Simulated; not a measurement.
YB:
```yaml
crystal:
  lattice:
    - [0.00000, 2.68328, 2.68328]
    - [2.68328, 0.00000, 2.68328]
    - [2.68328, 2.68328, 0.00000]
  atoms:
    - { symbol: B, position: [0.00000, 0.00000, 0.00000] }
    - { symbol: Y, position: [0.50000, 0.50000, 0.50000] }
```

Relaxed with r²SCAN. Special points in fractions of this cell's reciprocal vectors: Γ (0.000, 0.000, 0.000); X (0.500, 0.000, 0.500); U (0.625, 0.250, 0.625); K (0.375, 0.375, 0.750); L (0.500, 0.500, 0.500); W (0.500, 0.250, 0.750).

Q: List the band energies nearest the Fermi level at these points for DFT-r²SCAN with PAW potentials.

A: In eV from the Fermi level; about four levels below and three above (degenerate sets whole), none deeper than 8.9 eV; points with the same levels are listed once.

```csv
k,below,above
Γ,-7.78,2.73 2.73 2.73
X,-6.08 -0.84,0.51 1.57 1.57
U,-5.62 -1.07 -0.80,0.48 3.14 6.09
L,-4.95 -3.01 -0.43 -0.43,5.82 5.82 6.41
W,-5.56 -0.67 -0.67 -0.47,4.74 4.74 6.73
```

Space group Fm-3m (rock salt). A made-up cell: these elements were put on the sites of a structure type; neither database checked (COD, Materials Project) lists it. Whether it is the stable phase at ambient conditions was not checked. The cell was relaxed with r²SCAN under the symmetry of its start. At this level the phase is mechanically unstable. No spin polarisation was allowed. Scalar-relativistic: spin–orbit coupling is off unless named, which matters more the heavier the elements.

Potentials: the earlier of the program's two PAW sets. The files were generated under PBE; for other functionals the program regenerates the frozen cores, and for LDA and PBEsol the local potential too.
